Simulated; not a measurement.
How far is this Al₄Cu from the hull?

Method: DFT PBE, scalar-relativistic, plane waves, PAW. Settings: cutoff 420 eV, Γ-centred meshes spaced at most about 0.3 Å⁻¹, and about 0.25 Å⁻¹ or finer for metals (2π included), Gaussian smearing. No spin polarisation.

Formation energies are uncorrected and refer to the elements' standard structures at the same level.

Temperature and zero-point effects are left out.

The competitors are the elements and 6 reference phases of this chemical system (from databases or known types: Al2Cu, Al3Cu, Al3Cu2, Al4Cu9, AlCu, AlCu3), relaxed at the same level; other known phases may be missing.

The candidate was reached from: Al and Cu ordered on fcc sites.

```cif
data_structure
_symmetry_space_group_name_H-M 'I4/m'
_symmetry_Int_Tables_number 87
_cell_length_a 6.2218
_cell_length_b 6.2218
_cell_length_c 3.9883
_cell_angle_alpha 90.000
_cell_angle_beta 90.000
_cell_angle_gamma 90.000
_cell_volume 154.39
loop_
_atom_site_label
_atom_site_type_symbol
_atom_site_symmetry_multiplicity
_atom_site_Wyckoff_symbol
_atom_site_fract_x
_atom_site_fract_y
_atom_site_fract_z
_atom_site_occupancy
Al1 Al 8 h 0.79832 0.39409 0.50000 1
Cu1 Cu 2 b 0.00000 0.00000 0.50000 1
```

The lowest competing mixture at this composition:

```json
{"phase": "Al", "space group": "-", "source": "element", "share of atoms": "0.4000", "ΔE_f (eV/atom)": "0.000"}
{"phase": "Al2Cu", "space group": "Fm-3m (No. 225)", "source": "Materials Project", "share of atoms": "0.6000", "ΔE_f (eV/atom)": "-0.185"}
```

Task: What are the hull's energy here, the candidate's formation energy and its margin?

Result: The hull lies at -0.111 eV/atom, the weighted sum of the last column. The candidate has -0.031 eV/atom, which is 80 meV/atom above it. The candidate matches no cell in the subsets of the Crystallography Open Database and the Materials Project at hand. It is metastable at best. Checks: no imaginary mode at Γ (other wave vectors untested).
